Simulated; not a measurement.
HgBr2, 3R-MoS2 type, relaxed with r2SCAN+rVV10, was run under altered settings. All numbers are computed, without spin polarisation but where a row says otherwise.

```xyz
3
Lattice="1.9383 1.1191 6.6341 -1.9383 1.1191 6.6341 0.0000 -2.2381 6.6341" Properties=species:S:1:pos:R:3 pbc="T T T"
Hg    0.0000    0.0000    0.0003
Br    0.0000    0.0000    8.3977
Br    0.0000    0.0000    4.8703
```

The base run's other keys:
```yaml
kpoints:
  mp_grid: { grid: [4, 4, 4] }
hamiltonian:
  xc: hse06
scf:
  occupations: { method: fixed }
  n_extra_bands: 4
```

It takes 14 iterations with 1733 plane waves at 420 eV and 13 k points, and leaves a mean stress of +0.92 GPa. The gap over this mesh is 2.214 eV. It ran on 4 threads of Arm Neoverse N1, on a shared host.

Outcomes, with energy and stress as changes against the base:
```
                                  setting    outcome  ΔF (meV/atom)  Δ mean stress (GPa)  gap on the mesh (eV)  iterations  wall time
PBE hybrid, exx coeff 0.15, omega 0.3 1/Å  converged              –                 +0.7                 1.691          13       29 s
    PBE hybrid, exx coeff 1.0, unscreened  converged              –                 -3.7                 8.770          22       42 s
PBE hybrid, exx coeff 0.35, omega 0.5 1/Å  converged              –                 +0.1                 1.948          18       34 s
 PBE hybrid, exx coeff 0.4, omega 0.3 1/Å  converged              –                 -0.6                 2.535          20       36 s
                scf.occupations: cold 0.5  converged            0.0                  0.0                 2.214          25       33 s
```
A dash marks a value that wasn't obtained or can't be compared. Stress is positive in compression. The base took 30 s.

- PBE hybrid, exx coeff 0.15, omega 0.3 1/Å. That is 15 % exact exchange, screened with ω = 0.3 1/Å, against HSE06's 25 % screened at 0.208 1/Å. The mean stress moves by +0.7 GPa and the gap on the mesh by -0.523 eV (to 1.691). Totals of different functionals aren't comparable.
- PBE hybrid, exx coeff 1.0, unscreened. That is 100 % exact exchange, at all ranges, against HSE06's 25 % screened at 0.208 1/Å. The mean stress moves by -3.7 GPa and the gap on the mesh by +6.556 eV (to 8.770). Totals of different functionals aren't comparable.
- PBE hybrid, exx coeff 0.35, omega 0.5 1/Å. That is 35 % exact exchange, screened with ω = 0.5 1/Å, against HSE06's 25 % screened at 0.208 1/Å. The mean stress moves by +0.1 GPa and the gap on the mesh by -0.267 eV (to 1.948). Totals of different functionals aren't comparable.
- PBE hybrid, exx coeff 0.4, omega 0.3 1/Å. That is 40 % exact exchange, screened with ω = 0.3 1/Å, against HSE06's 25 % screened at 0.208 1/Å. The mean stress moves by -0.6 GPa and the gap on the mesh by +0.321 eV (to 2.535). Totals of different functionals aren't comparable.

Within 1 meV an atom, 0.1 GPa and 0.005 eV of the base stay: scf.occupations: cold 0.5.

Spin-orbit coupling is left out; in compounds of Pb, Bi, Tl or Hg it can lower a gap by up to about 1 eV, split its edges or invert the bands.

The stress of a hybrid is loosely converged in these runs.
